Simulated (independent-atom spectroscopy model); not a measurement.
# Electron backscattering and penetration of YAsSe

Material: YAsSe, density 5.979 g/cm³ (from a DFT-relaxed cell). Monte Carlo simulation with 6000 electron tracks, free-atom Dirac elastic cross sections and the Joy-Luo stopping power; no straggling, secondaries or channelling.

Input settings:

```yaml
task: "sem"
elements: ["Y", "As", "Se"]
counts: [1, 1, 1]
density: 5.979   # g/cm^3
beam_energy: [5, 30, 50]   # keV
tilt: 60   # deg
```

Beam tilt 60° from the normal.

| beam (keV) | backscatter coefficient | mean exit energy / beam energy | depth holding 99 % of tracks (nm) | median deposition depth (nm) | radius holding 90 % of exits (nm) |
| --- | --- | --- | --- | --- | --- |
| 5 | 0.53 | 0.76 | 150 | 38 | 98 |
| 30 | 0.54 | 0.80 | 2800 | 750 | 1700 |
| 50 | 0.54 | 0.80 | 6600 | 1800 | 4000 |

Run: 2.4 s of CPU time on 1 thread of Intel(R) Xeon(R) Processor @ 2.60GHz (shared host), peak memory 0.87 GiB.
